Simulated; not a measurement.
## A decomposition energy, worked out: Mn2PdCl

Computed with DFT PBE, scalar-relativistic, plane waves, PAW. Settings: cutoff 420 eV, Γ-centred meshes spaced at most about 0.3 Å⁻¹, and about 0.25 Å⁻¹ or finer for metals (2π included), Gaussian smearing. Spin is collinear.

Formation energies are uncorrected and refer to the elements' standard structures at the same level (Cl₂ as a molecule).

All energies are static (0 K, no zero-point motion). Weakly bound directions are ill-defined at this level, which has no dispersion term (MnCl2 R-3m). No Hubbard U is applied to the 3d shell of Mn. The magnetic state reached may not be the lowest.

A trial structure of Mn2PdCl (reached from: ZnCdAg2 type (P4/mmm), changed on relaxing; relaxed: space group P4mm (No. 99), a = 3.141 Å, c = 7.125 Å) has a formation energy of -0.048 eV/atom. At its composition the lowest mixture among the elements and 6 reference phases computed alike (others may be missing) consists of these:

| phase | source | ΔE_f (eV/atom) |
| --- | --- | --- |
| Mn (solid) | element | 0.000 |
| MnCl2 (R-3m) | COD | -1.109 |
| Mn3Pd5 (Cmmm) | Materials Project | -0.270 |

Q: Write the balanced decomposition and find its energy per atom, per formula unit and per mole of formula units.

A: Balancing Mn, Pd and Cl gives 10 Mn2PdCl → 9 Mn + 5 MnCl2 + 2 Mn3Pd5. The left side holds 40 atoms, and the products take 9/40 (Mn), 15/40 (MnCl2) and 16/40 (Mn3Pd5) of them. The mixture therefore lies at 9/40 × (0.000) + 15/40 × (-1.109) + 16/40 × (-0.270) = -0.524 eV/atom. The reaction energy is -0.524 − (-0.048) = -0.476 eV/atom. Times 4 atoms that is -1.904 eV per Mn2PdCl, and times 96.485 it is -184 kJ per mole of Mn2PdCl. Decomposition is downhill, so the trial structure is unstable against this mixture.
